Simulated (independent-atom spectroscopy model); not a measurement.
Model calculation of the refractive index n = 1 − δ + i β from Henke atomic scattering factors, independent atoms; the tables cover 30 eV to 30 keV.

The intended calculation: CaP₃, density 2.721 g/cm³, photon energy 17479.3 eV.

Question: This was typed. What does the program do?

```yaml
formula: CaP3
density: 2721   # g/cm3
photon_energy: 17479.3   # eV
```

Answer: It runs and returns δ = 1.822e-03, β = 1.679e-05. The density was typed in kg/m³, 1000 times too large, and δ and β scale with it. The sound input gives δ = 1.822e-06 and β = 1.679e-08.
